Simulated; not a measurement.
Monolayer Ti$_{2}$NO$_{2}$ (M2XT2 MXene (fcc sites)-type, P-3m1 in the vacuum cell, 5 atoms) under equal strain ε along x and y, atoms relaxed, the unnamed program at the r²SCAN+D4 level (PAW). Strained cells keep size and symmetry, so buckling is not allowed; words on stability below refer to the unstrained layer.

```json
[
 {"ε (%)": "-4", "tension xx (N/m)": "?"},
 {"ε (%)": "-2", "tension xx (N/m)": "-7.85"},
 {"ε (%)": "0", "tension xx (N/m)": "0.01"},
 {"ε (%)": "2", "tension xx (N/m)": "6.44"},
 {"ε (%)": "4", "tension xx (N/m)": "11.84"}
]
```

Q: Fit the shown tensions and predict the withheld one.

A: A parabola gives σ = -0.05 + 358.2ε + (-1537)ε² N/m, whose slope estimates C11 + C12. At ε = -0.04 that is -16.84 N/m. The run itself gave -17.14 N/m.

The layer was typed in or built on a layer type; whether it exists free-standing was not checked. The cell was relaxed with r²SCAN+D4 under the symmetry of its start; whether a distortion lowers the energy is not shown. The workflow began spin-polarised and lost its moments.

Potentials: the later of the program's two PAW sets.
